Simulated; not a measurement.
Formation energies at 0 K from r²SCAN (plane waves, PAW), against the elements in the same set-up, with no fitted corrections:

```
phase                                       ΔH_f (eV/atom)
------------------------------------------  --------------
Nb3Au, Cmmm (Nb on 4l, Nb on 2d, Au on 2a)          -0.109
NbAu2, P6/mmm (Nb on 1a, Au on 2d)                  -0.171
```

**Question.** Is Nb3Au2, I4/mmm (Nb on 2a, Nb on 4e, Au on 4e) stable against these phases and the elements? Estimate its formation energy too.

**Answer.** Its ΔH_f is -0.194 eV/atom. The lowest competing mixture is 0.64 Nb3Au + 0.36 NbAu2 (fractions of atoms) at -0.131 eV/atom, so it lies 63 meV/atom below it and is stable within this set. The full set behind this holds at least three quarters of the ordered compounds of these elements in the selection from the Crystallography Open Database that was checked; others could change the result. In particular, Nb3Au is known in the cubic A15 structure, which is not among the phases listed; the Cmmm cell used here is a different, layered ordering, so the margin could be smaller against the A15 phase.

Standing as an ambient phase not checked: Nb3Au2, I4/mmm (Nb on 2a, Nb on 4e, Au on 4e); Nb3Au, Cmmm (Nb on 4l, Nb on 2d, Au on 2a); NbAu2, P6/mmm (Nb on 1a, Au on 2d). Perhaps ordered models of mixed-site phases: Nb3Au, Cmmm (Nb on 4l, Nb on 2d, Au on 2a). All cells were relaxed under the symmetry of their starts (and spin orders); stability against distortions was not tested throughout. Rows with no word on spin ran without spin polarisation. Scalar-relativistic: spin–orbit coupling is off unless named, which matters more the heavier the elements.

Potentials: the later of the program's two PAW sets.

Formation energies count from the lowest solids of the elements computed at the same level, not from gases.
